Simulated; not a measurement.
Mg₂Si (antifluorite type, space group Fm-3m)

```
Mg2Si
1.0
    0.00000     3.16274     3.16274
    3.16274     0.00000     3.16274
    3.16274     3.16274     0.00000
Si Mg
1 2
Direct
  0.00000   0.00000   0.00000
  0.25000   0.25000   0.25000
  0.75000   0.75000   0.75000
```

In this cell atom 2 (Mg, nearest neighbour Si at 2.739 Å; its periodic images, 4.5 Å or more away, move with it) is moved by s along Cartesian [110], unit vector (0.707, 0.707, 0.000); all other atoms and the cell stay fixed.

These are PBEsol (plane waves to 420 eV, PAW, scalar-relativistic) values and carry that method's errors. k mesh 10×10×10 (Γ-centred), Fermi-Dirac smearing 0.05 eV. E stands for the smeared free energy. As the smearing reaches across the gap at some points, energies and forces of such displacements shift with the k mesh and the smearing. Mg2Si was relaxed with its symmetry unable to fall. The PAW data are the program's earlier set. ΔE is measured from the undisplaced structure. The last digit holds for this mesh only.

| s (Å) | ΔE (meV/cell) |
|---|---|
| -0.550 | 704.5 |
| -0.440 | 438.0 |
| -0.330 | withheld |
| -0.220 | 105.2 |
| -0.110 | 26.0 |
| 0.000 | 0.0 |
| 0.110 | 26.0 |
| 0.220 | 105.2 |
| 0.330 | withheld |
| 0.440 | 438.0 |
| 0.550 | 704.5 |

Problem. Fit an even polynomial form (powers 2, 4) to the given rows and predict ΔE at s = 0.330.

Solution. Least squares on the 9 given rows: ΔE = (2144)·s² + (611.3)·s⁴, in meV/cell with s in Å; root-mean-square residual 0.02 meV/cell. At 0.330 the fit gives 240.7 meV/cell; the calculation gives 240.7 meV/cell, the same to the digits shown. The quadratic term alone would give 233.5 meV/cell.

(A displaced cell: forces are minus the slopes of the energy, force constants its curvatures, and phonons follow from these.)
